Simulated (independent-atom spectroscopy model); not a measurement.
Calculated for a thin film: kinematic factor at the mean atomic weight, Rutherford cross section in the laboratory frame with L'Ecuyer screening, area = atoms × cross section. Energy loss, isotope splitting and nuclear resonances are left out, resolution is ideal, and atoms about as light as the ion give no peak. Conditions: 1 MeV ⁴He ions, scattering angle 165°.

Question: Which composition gives this spectrum?

| energy (keV) | relative intensity |
| --- | --- |
| 556 | 3.6 |
| 910 | 100.0 |

In this model the signal per atom, relative to the largest, is 0.0359 for the peak at 556, 1.00 for the peak at 910.

A. ErAl
B. ErAl₂
C. Er₂Al
D. Er₃Al₂

Answer: A. Assignments: 556 Al, 910 Er. Intensity over signal per atom gives Al 3.6/0.0359 ≈ 100, Er 100.0/1.00 ≈ 100, in the ratio 1 : 1.
